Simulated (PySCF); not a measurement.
## F2In (SMILES [F][In][F], multiplicity 2): properties at several levels of theory

```tsv
quantity	value	level	conditions
dipole moment	3.53 D	CAM-B3LYP/def2-TZVPD, PySCF	[1]
dipole moment	3.01 D	PBE/def2-TZVPD, PySCF	[2]
dipole moment	3.30 D	ωB97X/def2-TZVPD, PySCF	[2]
mean static polarisability	37.7 bohr³	CAM-B3LYP/def2-TZVPD, PySCF	[1]
mean static polarisability	40.9 bohr³	PBE/def2-TZVPD, PySCF	[2]
mean static polarisability	38.6 bohr³	ωB97X/def2-TZVPD, PySCF	[2]
```

[1] gas phase, geometry r2SCAN-D4/def2-TZVP. [2] gas phase, geometry PBE0-D3(BJ)/def2-TZVP.

Read each number with its level of theory.
